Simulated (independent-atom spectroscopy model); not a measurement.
# X-ray reflectivity of Al / Ru / ZrO₂ / In / SrTiO₃

Simulated: specular X-ray reflectivity by Parratt recursion with Névot-Croce roughness and Henke factors; no beam divergence or background; θ is the grazing angle of incidence, not 2θ. Photon energy 8047.8 eV; layers from the top.

```
 layer  density (g/cm³)  thickness (nm)  roughness of its top (nm)
    Al             2.33            9.68                       0.12
    Ru            12.07             1.9                       0.39
  ZrO₂             5.36            20.9                       0.26
    In                7            4.09                        0.2
SrTiO₃             5.12       substrate                       0.72
```

(θ (°), log₁₀ R): (0.080, -0.01), (0.110, -0.01), (0.140, -0.01), (0.170, -0.02), (0.200, -0.02), (0.230, -0.03), (0.260, -0.05), (0.290, -0.09), (0.320, -0.24), (0.350, -1.04), (0.380, -0.85), (0.410, -1.04), (0.440, -1.46), (0.470, -1.26), (0.500, -1.04), (0.530, -1.12), (0.560, -1.40), (0.590, -1.53), (0.620, -1.42), (0.650, -1.44), (0.680, -1.65), (0.710, -1.99), (0.740, -2.20), (0.770, -2.11), (0.800, -1.99), (0.830, -1.96), (0.860, -2.02), (0.890, -2.11), (0.920, -2.12), (0.950, -2.08), (0.980, -2.08), (1.010, -2.16), (1.040, -2.28), (1.070, -2.42), (1.100, -2.55), (1.130, -2.66), (1.160, -2.74), (1.190, -2.77), (1.220, -2.75), (1.250, -2.73)

The reflectivity stays below one half from 0.35° on. Away from its ends the grid shows 6 minima deeper than 0.02 in log₁₀ R, and log₁₀ R is -2.7 at 1.25°.
